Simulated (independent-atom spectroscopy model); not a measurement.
ZrOs₂: photoelectron survey

Material: ZrOs₂, density 15.756 g/cm³ (from a cell in the Crystallography Open Database). Simulated survey. Each area is atoms × Dirac-Hartree-Slater cross section × dipole angular factor (unpolarised light) × TPP-2M mean free path, with flat transmission and tabulated elemental binding energies, so there are no chemical shifts. The TPP-2M gap parameter is set to 0, which shortens the paths if the solid is an insulator. Listed are full shells bound by more than 14 eV, with kinetic energy above 150 eV and area above 1 % of the strongest (a doublet is listed only if both partners pass the cuts on binding and kinetic energy, and then whole if its stronger partner passes 1 %); Auger lines and the 2s levels of N, O and F are left out, and shallow levels are bands in real solids.

Conditions: photon energy 1253.6 eV, 60° between source and analyser.

Peaks as binding energy (eV) (assignment, relative intensity): 27.1 (Zr 4p3/2, 4.2), 28.5 (Zr 4p1/2, 2.2), 44.5 (Os 5p3/2, 10.3), 50.6 (Zr 4s, 2.2), 50.7 (Os 4f7/2, 95.8), 53.4 (Os 4f5/2, 75.0), 58.0 (Os 5p1/2, 4.3), 84.0 (Os 5s, 4.6), 178.8 (Zr 3d5/2, 26.5), 181.1 (Zr 3d3/2, 18.2), 278.5 (Os 4d5/2, 100.0), 293.1 (Os 4d3/2, 66.9), 329.8 (Zr 3p3/2, 25.3), 343.5 (Zr 3p1/2, 12.7), 430.3 (Zr 3s, 9.4), 470.7 (Os 4p3/2, 43.2), 549.1 (Os 4p1/2, 14.6), 658.2 (Os 4s, 12.5).
